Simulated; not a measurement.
The relaxed structure here is a generated cell of Fe: the first start was made by placing the elements on the sites of a structure type, and the end was not matched to a known phase here, so it may be hypothetical. Known forms of Fe include space group No. 229.

One stationary structure of Fe. Space group I4₁/amd (No. 141), AFLOW prototype A_tI4_141_a (A5, as in Sn). Calculation: r2SCAN (plane waves to 500 eV, PAW, scalar-relativistic).

```cif
data_Fe4
_chemical_formula_sum 'Fe4'
_space_group_name_H-M_alt 'I41/amd :1'
_space_group_IT_number 141
_space_group_name_Hall 'I 4bw 2bw -1bw'
_cell_length_a 4.61763
_cell_length_b 4.61763
_cell_length_c 2.44902
_cell_angle_alpha 90.000
_cell_angle_beta 90.000
_cell_angle_gamma 90.000
loop_
_atom_site_label
_atom_site_type_symbol
_atom_site_symmetry_multiplicity
_atom_site_Wyckoff_symbol
_atom_site_fract_x
_atom_site_fract_y
_atom_site_fract_z
_atom_site_occupancy
Fe1 Fe 4 a 0.00000 0.00000 0.00000 1
```
(The calculation used a cell of 2 atoms; values per cell refer to that cell.)

For Fe, the volume per atom comes out as 13.05 Å³ and the band gap is no gap (metallic). The density of states at the Fermi level is about 0.56 states/eV/atom (0.05 eV Fermi–Dirac broadening, 21×21×21 k-mesh), the magnetic moment is net 2.79 μB/atom, ferromagnetic and the shortest distances comes out as Fe–Fe 2.39 Å. The k-mesh is 21×21×21.

Spin state reached: ferromagnetic (net 2.79 μB/atom), from parallel starting moments; other spin orders were not run from this start. r2SCAN tends to overstate moments in metals.

The run could not lose the symmetry of its start: the end is stationary, and may be a saddle point rather than a minimum.

All atoms sit on sites fixed by symmetry, so only the cell could relax.
